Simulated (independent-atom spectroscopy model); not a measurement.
Model calculation of the specular X-ray reflectivity by Parratt recursion with Névot-Croce roughness and Henke factors; no beam divergence or background; θ is the grazing angle of incidence, not 2θ. Photon energy 8047.8 eV (λ = 1.5406 Å).

Q: A film of MgF₂ lies on MgO (density 3.58 g/cm³, roughness 0.32 nm). What thickness, density and surface roughness give this curve?

(θ (°), log₁₀ R): (0.080, 0.00), (0.110, 0.00), (0.140, -0.01), (0.170, -0.01), (0.200, -0.01), (0.230, -0.02), (0.260, -0.13), (0.290, -0.61), (0.320, -1.59), (0.350, -1.45), (0.380, -1.50), (0.410, -1.97), (0.440, -2.20), (0.470, -2.03), (0.500, -2.14), (0.530, -2.53), (0.560, -2.67), (0.590, -2.51), (0.620, -2.56), (0.650, -2.87), (0.680, -3.09), (0.710, -2.92), (0.740, -2.89), (0.770, -3.11), (0.800, -3.40), (0.830, -3.31), (0.860, -3.19), (0.890, -3.30), (0.920, -3.59), (0.950, -3.67), (0.980, -3.50), (1.010, -3.49), (1.040, -3.70), (1.070, -3.94), (1.100, -3.82), (1.130, -3.71), (1.160, -3.81), (1.190, -4.08), (1.220, -4.14), (1.250, -3.97)

A: The curve was made with thickness 31.8 nm, density 3.07 g/cm³ and roughness 0.23 nm. In a fit the fringe spacing fixes the thickness, the fringe contrast the density (the film is lighter than the substrate, whose critical angle can dominate), and the decay at high angle the roughness. Three successive clear minima on this grid, from 0.95° to 1.22°, give λ/(2Δsin θ) ≈ 33 nm without a refraction correction.
